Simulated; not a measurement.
Relaxed-ion elastic tensor of SiRu (CsCl type, Pm-3m) in GPa (Voigt order), PBEsol in a plane-wave PAW code; density 8.71 g/cm³, 12.31 Å³ per atom.

```
 538   146   146   0.0   0.0   0.0
 146   538   146   0.0   0.0   0.0
 146   146   538   0.0   0.0   0.0
 0.0   0.0   0.0  86.0   0.0   0.0
 0.0   0.0   0.0   0.0  86.0   0.0
 0.0   0.0   0.0   0.0   0.0  86.0
```

Problem. Is the crystal mechanically stable?

Solution. Yes: the smallest eigenvalue of C is 86.0 GPa.

Problem. Work out the Voigt, Reuss and Hill averages.

Solution. K_V = 277, K_R = 277, K_H = 277; G_V = 130, G_R = 111, G_H = 120 GPa.

Problem. Give Young's modulus, Poisson's ratio, Pugh's ratio and the universal anisotropy index.

Solution. E = 9KG/(3K + G) = 316 GPa; ν = 0.31; K/G = 2.30 (ductile by the Pugh limit of 1.75); A_U = 5G_V/G_R + K_V/K_R − 6 = 0.86.

Problem. Estimate the sound speeds and the Debye temperature.

Solution. v_l = √((K + 4G/3)/ρ) = 7090 m/s, v_t = √(G/ρ) = 3720 m/s, mean 4160 m/s; Θ = (h/k)(3n/4πV)^(1/3) v_m = 536 K.

Problem. Give the Zener ratio and Young's modulus along [100], [110] and [111].

Solution. A = 2C44/(C11 − C12) = 0.44; 1/E = S11 − 2(S11 − S12 − S44/2)Γ with Γ = 0, 1/4, 1/3 gives 476, 268, 234 GPa.

The first step of the workflow began from a Materials Project structure, measured or hypothetical; the Crystallography Open Database copy checked does not list it. Its standing as an ambient phase is unchecked. The PBEsol relaxation kept the symmetry of its start; of distortions, only those at the zone centre were tested. No spin polarisation was allowed. As this level gives no gap, shear constants depend on the k-mesh and smearing (Fermi–Dirac, 0.1 eV here).

Potentials: the later of the program's two PAW sets.
